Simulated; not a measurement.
# Data sheet: Zr3O (DFT)

Zr3O:
```yaml
crystal:
  lattice:
    - [2.82846, 1.63301, 5.19324]
    - [-2.82846, 1.63301, 5.19324]
    - [0.00000, -3.26603, 5.19324]
  atoms:
    - { symbol: Zr, position: [0.59191, 0.90809, 0.25000] }
    - { symbol: Zr, position: [0.40809, 0.09191, 0.75000] }
    - { symbol: Zr, position: [0.25000, 0.59191, 0.90809] }
    - { symbol: Zr, position: [0.75000, 0.40809, 0.09191] }
    - { symbol: Zr, position: [0.90809, 0.25000, 0.59191] }
    - { symbol: Zr, position: [0.09191, 0.75000, 0.40809] }
    - { symbol: O, position: [0.00000, 0.00000, 0.00000] }
    - { symbol: O, position: [0.50000, 0.50000, 0.50000] }
```

Space group R-3c (No. 167); conventional cell a = 5.657 Å, b = 5.657 Å, c = 15.580 Å, α = 90.00°, β = 90.00°, γ = 120.00°.

Method: r²SCAN (plane waves, PAW). The cell and atoms are relaxed at this level. Other levels are named where they apply.

Cell and energy:

- Volume per atom = 17.99 Å³
- Density = 6.68 g/cm³
- Formation energy from the elements (no fitted shifts) = -1.52 eV/atom

Electronic structure:

- Electronic character = metallic (no gap)
- Density of states at the Fermi level = 0.33 states/eV per atom (mean over ±0.08 eV)

The first step of the workflow began from a Materials Project structure, measured or hypothetical; the Crystallography Open Database files this formula in space group No. 167, but the cells were not matched. Its standing as an ambient phase is unchecked. The r²SCAN relaxation kept the symmetry of its start; whether a distortion lowers the energy is not shown. No spin polarisation was allowed. The references are the lowest solids computed at this level, not always the standard phases (solids in place of the gases). Spin–orbit coupling is left out wherever it is not named.

Potentials: the later of the program's two PAW sets.
